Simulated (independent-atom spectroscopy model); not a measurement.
Simulated ion backscattering from a thin film (Rutherford cross sections with L'Ecuyer screening, mean atomic weights, no energy loss or resonances); ideal resolution, and atoms about as light as the ion give no peak. Conditions: 2 MeV ⁷Li ions, scattering angle 160°.

Problem. Which composition gives this spectrum?

```
energy (keV)  relative intensity
        1255                29.8
        1483                61.5
        1599               100.0
```

In this model the signal per atom, relative to the largest, is 0.298 for the peak at 1255, 0.615 for the peak at 1483, 1.00 for the peak at 1599.

A. ZrNi₂Sb
B. ZrNiSb
C. Zr₅NiSb₉
D. Zr₅NiSb₃

Solution. B. Assignments: 1255 Ni, 1483 Zr, 1599 Sb. Intensity over signal per atom gives Ni 29.8/0.298 ≈ 100, Zr 61.5/0.615 ≈ 100, Sb 100.0/1.00 ≈ 100, in the ratio 1 : 1 : 1.
